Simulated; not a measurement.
InN:
```xyz
2
Lattice="0.0000 2.3533 2.3533 2.3533 0.0000 2.3533 2.3533 2.3533 0.0000" Properties=species:S:1:pos:R:3 pbc="T T T"
In     0.0000     0.0000     0.0000
N      2.3533     2.3533     2.3533
```

Relaxed with PBE. Special points in fractions of this cell's reciprocal vectors: Γ (0.000, 0.000, 0.000); X (0.500, 0.000, 0.500); U (0.625, 0.250, 0.625); K (0.375, 0.375, 0.750); L (0.500, 0.500, 0.500); W (0.500, 0.250, 0.750).

**Question.** List the band energies nearest the Fermi level at these points for PBE in a plane-wave PAW code.

**Answer.** In eV from the Fermi level; about four levels below and three above (degenerate sets whole), none deeper than 8.9 eV; … stands for higher levels left out; points with the same levels are listed once.

```json
[
 {"k": "Γ", "below": "-0.83 -0.83 -0.83 -0.30", "above": "12.25 …"},
 {"k": "X", "below": "-5.58 -2.54 -2.54", "above": "0.37 7.74 …"},
 {"k": "U", "below": "-4.76 -4.57 -1.69", "above": "2.69 7.24 …"},
 {"k": "L", "below": "-6.58 -0.08 -0.08", "above": "3.06 7.14 …"},
 {"k": "W", "below": "-4.12 -4.12 -3.69", "above": "4.13 …"}
]
```

Space group Fm-3m (rock salt). This is a known high-pressure phase of the composition, computed here at zero pressure and temperature. The PBE relaxation kept the symmetry of its start; its stability against distortions is not shown here. Its formation energy is positive at this level, so the cell may be metastable or incomplete. The Fermi level of a semimetal is unsure by some 0.05 eV on such meshes. Scalar-relativistic: spin–orbit coupling is off unless named, which matters more the heavier the elements.

Potentials: the later of the program's two PAW sets.
